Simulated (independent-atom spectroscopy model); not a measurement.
Simulated: angle-resolved photoelectron peak ratio of a uniform film on a substrate, with effective attenuation lengths from TPP-2M inelastic mean free paths (nominal band gaps) corrected for elastic scattering by the single-scattering albedo, Dirac-Hartree-Slater cross sections, magic-angle geometry in the dipole approximation. Angles are from the surface normal. Film VO₂ (4.47 g/cm³) on Si (2.33 g/cm³), photon energy 9251.7 eV, peaks V 1s (film) and Si 1s (substrate).

Attenuation lengths: 5.58 nm for the film peak in the film, 10.0 nm for the substrate peak in the film and 12.1 nm in the substrate.

Task: The model is R = R∞·[1 − exp(−d/(L_f cos θ))]/exp(−d/(L_s cos θ)), with L_f and L_s the lengths of the film and substrate peaks in the film, and R∞ = 1.886 the ratio of the two bulk signals. How thick is the film?

| emission angle (°) | film/substrate ratio |
| --- | --- |
| 0 | 1.71 |
| 10 | 1.74 |
| 20 | 1.84 |
| 30 | 2.01 |
| 40 | 2.32 |
| 45 | 2.54 |
| 50 | 2.85 |
| 55 | 3.28 |

Result: d = 4.7 nm. At normal emission 1 − exp(−d/L_f) = 0.569 and exp(−d/L_s) = 0.626, which gives R ≈ 1.71.
